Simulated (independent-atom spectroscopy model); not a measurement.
Calculated thin-foil intensities (RBEB ionisation, xraylib yields and rates) for an ideal detector. Only a fixed set of main lines is modelled (Kα, Kβ; from Sc Lℓ, Lη, Lα, Lβ1-4,6,15, Lγ1-3; from Gd Mα and Mβ, which are rough), and Siegbahn partners within 80 eV are merged at their weighted mean. Lines under 0.5 % are left out. Conditions: 120 keV beam, spectrum up to 40 keV.

Question: Which composition gives this spectrum?

```
energy (keV)  relative intensity
       0.556                 3.0
       0.568                0.87
       0.637                22.4
       0.648                 6.9
       0.677               100.0
       0.720                 1.4
       1.482                 2.9
       1.542                 1.1
       1.694                70.7
       1.752                30.3
       1.823                 4.2
       5.895                32.7
       6.490                 4.4
      13.375                38.0
      14.958                 5.9
      15.185                0.68
```

In this model the signal per atom, relative to the largest, is 0.926 for the peak at 5.895, 0.566 for the peak at 0.677, 1.00 for the peak at 1.694.

A. Rb₂MnF₅
B. Rb₃MnF₆
C. RbMnF₃
D. RbMnF₄

Answer: A. Assignments: 0.556 Mn Lℓ, 0.568 Mn Lη, 0.637 Mn Lα1,2, 0.648 Mn Lβ1, 0.677 F Kα1,2, 0.720 Mn Lβ3,4, 1.482 Rb Lℓ, 1.542 Rb Lη, 1.694 Rb Lα1,2, 1.752 Rb Lβ1, 1.823 Rb Lβ3,4, 5.895 Mn Kα1,2, 6.490 Mn Kβ1,3, 13.375 Rb Kα1,2, 14.958 Rb Kβ1,3, 15.185 Rb Kβ2. Intensity over signal per atom gives Mn 32.7/0.926 ≈ 35, F 100.0/0.566 ≈ 180, Rb 70.7/1.00 ≈ 71, in the ratio 1 : 5 : 2.
